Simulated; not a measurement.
A run. Input:

Input:
```yaml
crystal:
  lattice:
    - [1.3763877556, 0.7946578412, 6.6571025702]
    - [-1.3763877556, 0.7946578412, 6.6571025702]
    - [0.0, -1.5893156825, 6.6571025702]
  atoms:
    - { symbol: Re, position: [0.0, 0.0, 0.0] }
    - { symbol: Re, position: [0.2222183036, 0.2222183036, 0.2222183036] }
    - { symbol: Re, position: [0.7777816964, 0.7777816964, 0.7777816964] }
kpoints:
  mp_grid: { grid: [17, 17, 17] }
  band_path:
    path:
      - [[0.0, 0.0, 0.0], [0.5, 0.5, 0.5], [0.8238338805, 0.1761661195, 0.5]]  # Γ-T-H_2
      - [[0.5, -0.1761661195, 0.1761661195], [0.5, 0.0, 0.0], [0.0, 0.0, 0.0], [0.3380830597, -0.3380830597, 0.0]]  # H_0-L-Γ-S_0
      - [[0.6619169403, 0.0, 0.3380830597], [0.5, 0.0, 0.5], [0.0, 0.0, 0.0]]  # S_2-F-Γ
    npoints: 16
basis: { xc_grid: 2 }
hamiltonian:
  xc: pbesol
  pseudopotentials: { kind: paw }
scf:
  n_extra_bands: 8
  convergence: { dr2_threshold: 0.0000000001 }
  occupations: { method: gaussian, width: 0.1 }
checkpoint: { write: metal.run }
output:
  forces: true
  stress: true
  eigenvalues: true
  cutoff_correction: 700 eV
  dos:
    e_range: [-15.0, 12.0]
    de: 0.05
    nscf_kmesh: { grid: [26, 26, 26] }
    projected: { site_lists: { cell: [Re] } }
```

Output (shortened):

```
basis.fft_grid_basis auto: the FFT boxes are laid along the combinations [[1, 0, -1], [0, 1, -1], [0, 0, 1]] of the cell's own vectors, 2.753, 2.753 and 6.844 …
Pseudopotential: Re, paw, valence charge 15
Functional definition: PBEsol
Crystal: 3 atoms, lattice volume = 43.688 Å³
Basis set: ecut = 420 eV, 863 PW (Γ), FFT grids on a1−a3, a2−a3, a3, exchange–correlation on 40×40×96 points (8 copies of the dense FFT grid, shifted against one another)
Bands: 31, of which v1, the nominal top of the filled ones, is band 23 counted from 1 (22 counted from 0)
Symmetry: 12 space group operations
Space group: R-3m (ITA 166), of the structure as read, at distance tolerance 3.5e-5 Å
k-points: 489 of 4913
SCF iter   1: F=—  HF=-32211.711577 eV  |F-HF|=—  |Δ(HF+E_count)|=         —  Δρ=7.75e-3  dr2=7.56e-3  ethr=1.77e-3  ⟨swp⟩=5.3  Hψ=63819  notcnv=0  defer=7
preconditioner: auto → Kerker (q_TF=auto, 2.742 Å⁻¹)
SCF iter   2: F=—  HF=-32211.713166 eV  |F-HF|=—  |Δ(HF+E_count)|=   1.59e-3  Δρ=4.45e-3  dr2=2.72e-3  ethr=1.68e-5  ⟨swp⟩=1.4  Hψ=20127  notcnv=0  defer=8
SCF iter   3: F=—  HF=-32211.713725 eV  |F-HF|=—  |Δ(HF+E_count)|=   5.59e-4  Δρ=3.20e-4  dr2=3.99e-5  ethr=6.05e-6  ⟨swp⟩=1.9  Hψ=19052  notcnv=0  defer=8
SCF iter   4: F=—  HF=-32211.713722 eV  |F-HF|=—  |Δ(HF+E_count)|=   2.75e-6  Δρ=4.70e-5  dr2=7.60e-7  ethr=8.87e-8  ⟨swp⟩=1.9  Hψ=20169  notcnv=0  defer=8
SCF iter   5: F=—  HF=-32211.713722 eV  |F-HF|=—  |Δ(HF+E_count)|=   4.42e-7  Δρ=1.45e-5  dr2=7.91e-8  ethr=1.69e-9  ⟨swp⟩=1.7  Hψ=19125  notcnv=0  defer=8
SCF iter   6: F=—  HF=-32211.713722 eV  |F-HF|=—  |Δ(HF+E_count)|=   6.73e-9  Δρ=1.75e-6  dr2=1.69e-9  ethr=1.76e-10  ⟨swp⟩=1.9  Hψ=22398  notcnv=0  defer=8
SCF iter   7: F=-32211.713722 eV  HF=-32211.713722 eV  |F-HF|=0.00e0  |Δ(HF+E_count)|=  2.04e-10  Δρ=2.66e-7  dr2=1.83e-11  ethr=1.00e-12  ⟨swp⟩=7.4  Hψ=54531  notcnv=0
SCF 1 converged in 7 iterations: F = -32211.713722 eV  dr2 = 1.83e-11
NSCF: frozen V_eff on 115 k-points
NSCF: frozen V_eff on 1652 k-points
SCF converged after 7 iterations
Free energy (F): -32211.713722 eV
Harris-Foulkes:  -32211.713722 eV  (|F-HF|=0.00e0)
Internal energy: -32211.701740 eV  (E = F + TS)
E sigma→0 (E₀):  -32211.707731 eV
Entropy (-TS):   -0.011981 eV (-3.994 meV/atom)
Estimated correction to a cutoff of 700 eV: -0.009364 eV
Fermi energy:    24.175513 eV
--- Per-component energies (eV) ---
  E_band       = -209.485838
  E_kinetic    = 1626.314869
  E_local      = -2253.466770  (includes V_loc(G=0)·N_el)
  E_nonlocal   = 152.300642
  E_hartree    = 807.853154
  E_xc         = -1204.840341
  E_vxc        = -913.536564  (∫ρ·V_xc dr)
  E_paw        = -25592.826230  (= ΣΔE_a)
  E_vpaw       = -436.804074  (= ΣTr[D̂ρ^β])
  E_aug_tail   = -0.000233  (compensation charges beyond the density's cutoff)
  E_ewald      = -5747.736616
  E_core_change = 0.699785  (= ΣΔE_core)
  E_smearing   = -0.011981  (= −TS)
  E_closure    = 0.000000  (closes the sum)
  Σ components = -32211.713722   (vs F -32211.713722, Δ=0.00e0)
  [band-id]    e_kinetic+e_local+e_nonlocal+2·e_hartree+e_vxc+e_vpaw+e_augmentation_tail = -209.485822   (vs E_band -209.485838, Δ=1.62e-5)
--- Forces (eV/Å), atoms counted from 1 ---
  atom   1  Re     0.00000000     0.00000000     0.00000000
  atom   2  Re     0.00000000     0.00000000    -0.00100682
  atom   3  Re     0.00000000     0.00000000     0.00100682
  max |Σ_I F_I| component: 4.63e-18 eV/Å
--- Stress (GPa, compression-positive) ---
        0.001279       0.000000       0.000000
        0.000000       0.001279       0.000000
        0.000000       0.000000       0.009686
  P = ⅓ Tr σ = 0.0041 GPa (0.041 kbar)
--- Band table (eV; the first three rows and the last of 489) ---
  k-point 0: bands = ["-55.6651", "-55.5612", "-55.5241", "-17.9024", "-17.8633", "-17.0911", "-17.0911", "-17.0171", "-17.0171", "-16.8992", "-16.8992", "-16.8845", "14.1547", "17.2403", "17.2970", "22.1935", "22.1935", "22.3686", "22.4084", "22.5487", …
  k-point 1: bands = ["-55.6617", "-55.5590", "-55.5219", "-17.9064", "-17.8485", "-17.1203", "-17.1001", "-17.0436", "-17.0260", "-16.9337", "-16.9043", "-16.8905", "14.3026", "17.3708", "17.4537", "21.8507", "22.0070", "22.2302", "22.3042", "22.4474", …
  k-point 2: bands = ["-55.6520", "-55.5526", "-55.5156", "-17.9064", "-17.8217", "-17.2036", "-17.1256", "-17.1155", "-17.0513", "-17.0312", "-16.9190", "-16.9076", "14.7306", "17.7364", "17.8927", "21.1647", "21.4402", "21.8848", "22.2247", "22.6162", …
  k-point 488: bands = ["-55.6507", "-55.5862", "-55.5057", "-18.1793", "-17.2645", "-17.2291", "-17.1375", "-17.1200", "-16.9896", "-16.9801", "-16.9451", "-16.9303", "15.4822", "15.5943", "17.5412", "21.6965", "21.8477", "22.1218", "22.3574", "22.5889", …
```

Cost: about 2.4 core-minutes (a rough figure) on shared cores.

The workflow started from a Materials Project entry (that database holds measured and hypothetical structures alike); the Crystallography Open Database copy checked does not list it. It is not the phase usual at ambient conditions (space group No. 194). The PBEsol relaxation kept the symmetry of its start; whether a distortion lowers the energy is not shown. The run is not spin-polarised. Scalar-relativistic: spin–orbit coupling is off unless named, which matters more the heavier the elements.

Potentials: the later of the program's two PAW sets.

The program is a plane-wave DFT code.
